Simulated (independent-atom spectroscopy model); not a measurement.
Angle-resolved photoemission from 0.77 nm InP on SiC

Model calculation of the angle-resolved photoelectron peak ratio of a uniform film on a substrate, with effective attenuation lengths from TPP-2M inelastic mean free paths (nominal band gaps) corrected for elastic scattering by the single-scattering albedo, Dirac-Hartree-Slater cross sections, magic-angle geometry in the dipole approximation. Angles are from the surface normal. Film InP (4.59 g/cm³) on SiC (3.21 g/cm³), photon energy 1486.7 eV, peaks In 3d5/2 (film) and C 1s (substrate).

Attenuation lengths: 2.02 nm for the film peak in the film, 2.28 nm for the substrate peak in the film and 2.32 nm in the substrate.

The ratio is R = R∞·[1 − exp(−d/(L_f cos θ))]/exp(−d/(L_s cos θ)), with L_f and L_s the first two lengths and R∞ = 4.529 the ratio of the bulk signals, which holds the third.

```csv
emission angle (°),film/substrate ratio
0,2.01
10,2.05
20,2.16
30,2.38
40,2.76
45,3.04
50,3.42
55,3.96
```
